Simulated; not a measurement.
## How much do the gradients of La₃ZrBi₅ depend on the method?

Cell: a refined structure from the COD whose atoms were relaxed with PBE, the cell held.

```cif
data_La3ZrBi5
_symmetry_space_group_name_H-M 'P6_3/mcm'
_symmetry_Int_Tables_number 193
_cell_length_a 9.7613
_cell_length_b 9.7613
_cell_length_c 6.5197
_cell_angle_alpha 90.000
_cell_angle_beta 90.000
_cell_angle_gamma 120.000
loop_
_atom_site_label
_atom_site_type_symbol
_atom_site_symmetry_multiplicity
_atom_site_Wyckoff_symbol
_atom_site_fract_x
_atom_site_fract_y
_atom_site_fract_z
La La 6 g 0.6179 0.0000 0.2500
Zr Zr 2 b 0.0000 0.0000 0.0000
Bi9 Bi 6 g 0.2631 0.0000 0.2500
Bi15 Bi 4 d 0.3333 0.6667 0.0000
```

One atom of each set is listed.

First run. Computed with an electronic-structure code: DFT, PBE, plane waves and PAW, scalar-relativistic, 420 eV cutoff, Γ-centred 4×4×5 k-points, Fermi–Dirac smearing 0.05 eV.

```csv
site,V_zz (10²¹ V/m²),η
La,2.52,0.55
Zr,-6.48,0.00
Bi9,12.40,0.82
Bi15,59.7,0.00
```

Second run. The same atoms and settings, except that the functional is r2SCAN and the cutoff is 500 eV.

Q: What does the second run give?

A: 

```csv
site,V_zz,η,change of V_zz
La,2.98,0.30,+0.46
Zr,-6.58,0.00,-0.10
Bi9,13.19,0.44,+0.79
Bi15,72.7,0.00,+13.04
```

The largest change of V_zz is on Bi15, from 59.7 to 72.7. In per cent, |V_zz| changes by +19 on La, +2 on Zr, +6 to +22 on Bi (all sites that start above 2). Where |V_zz| stays above 0.1, η moves most on Bi9, from 0.82 to 0.44.

The run finds no gap above 0.1 eV (a metal, or nearly one), so the gradients can move by 10 % or more with the k-mesh. Spin–orbit coupling is left out, which by the program's warning shifts gradients at and beside heavy atoms such as Bi by some per cent, and by up to a factor of two.

Time and hardware: of two timed runs behind this (inputs of 18 atoms), the shorter needed 2.2 min of wall time and the longer 2.4 min, on 2 threads of Arm Neoverse V2. Launch command: `dft run input.yaml --threads 2 --pin off --max-ram 5120MiB --backend cpu --events-out ev --progress --plain --runs-dir out`. The hosts were shared, so the times are rough. The program was a development build.
